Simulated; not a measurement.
Relaxed candidate structures of Te2Mo:

A. P4mm (No. 99), tP6; a = b = 3.945 Å, c = 10.183 Å, α = β = γ = 90.00°; Mo 2c (0.000, 0.500, 0.310); Te 1a (0.000, 0.000, 0.726); Te 2c (0.000, 0.500, 0.044); Te 1b (0.500, 0.500, 0.506)

B. C2 (No. 5), mS18; a = 12.486 Å, b = 6.811 Å, c = 6.549 Å, α = γ = 90.00°, β = 100.01°; Mo 2b (0.500, 0.013, 0.500); Mo 4c (0.190, 0.339, 0.731); Te 4c (0.309, 0.189, 0.455); Te 4c (0.008, 0.236, 0.237); Te 4c (0.273, 0.480, 0.083)

C. P4₂/mnm (No. 136), tP6; a = b = 6.6208 Å, c = 3.5119 Å, α = β = γ = 90.00°; Mo 2a (0.000, 0.000, 0.000); Te 4g (0.217, 0.217, 0.500)

Rank these by energy per atom (lowest first), as PBEsol (plane waves to 420 eV, PAW, scalar-relativistic) gives it.

C (reference), B (+0.14 eV/atom), A (+0.50 eV/atom)

The lowest structure calculated, P6₃/mmc, hP6, AFLOW prototype AB2_hP6_194_c_f (C7, as in MoS2), is not among these; it lies 0.37 eV/atom below the lowest of them. 1 run with a doubtful electronic state, a coarser numerical grid, an end not at rest or a source that can't be used is left out. 2 generated cells of layers, chains or molecules, poorly bound without dispersion, are left out. Each run could gain symmetry but not lose that of its start, so entries can be saddle points. All of these are generated cells (placed on structure types, drawn at random, substituted or restacked) that were not matched to a known phase here. Static energies at zero pressure. The runs use different k-meshes, so differences are rounded accordingly. No spin polarisation in the result. Without spin-orbit coupling the bands of the heavy element are not split, so the gap can be far off.
